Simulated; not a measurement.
# Is this Hf₂Te stable against decomposition?

Method: DFT PBE, scalar-relativistic, plane waves, PAW. Settings: cutoff 420 eV, Γ-centred meshes spaced at most about 0.3 Å⁻¹, and about 0.25 Å⁻¹ or finer for metals (2π included), Gaussian smearing. No spin polarisation.

The zero of energy is the elements' standard structures at the same level; no fitted shifts are applied.

These are static total energies at zero pressure. These runs have no spin–orbit coupling, which can matter for Hf and Te. The reference form of Te is held partly by dispersion forces, which this level lacks.

The competitors are the elements and 7 reference phases of this chemical system (from databases or known types: Hf2Te, Hf2Te3, Hf3Te2, Hf5Te4, HfTe2, HfTe3, HfTe5), relaxed at the same level; other known phases may be missing.

The candidate was reached from: Ga2Cu type (P4/mmm).

```yaml
crystal:
  lattice:
    - [3.49305, 0.00000, 0.00000]
    - [0.00000, 3.49305, 0.00000]
    - [0.00000, 0.00000, 6.17096]
  atoms:
    - { symbol: Hf, position: [0.50000, 0.50000, 0.26442] }
    - { symbol: Hf, position: [0.50000, 0.50000, 0.73558] }
    - { symbol: Te, position: [0.00000, 0.00000, 0.00000] }
```

**Question.** Is it stable, and against what?

**Answer.** Not stable. Its formation energy is 0.223 eV/atom. The lowest competing mixture at this composition is this:

```csv
phase,space group,source,share of atoms,ΔE_f (eV/atom)
Hf,-,element,0.1667,-0.0012
Hf3Te2,I4/mmm (No. 139),Materials Project,0.8333,-0.601
```

The lowest database cell of Hf (-0.0012) lies slightly below the reference, hence the non-zero entry.

The mixture lies at -0.501 eV/atom, and the candidate lies 0.72 eV/atom above it. The candidate matches no cell in the subsets of the Crystallography Open Database and the Materials Project at hand. The margin is far too high for a likely synthesis.
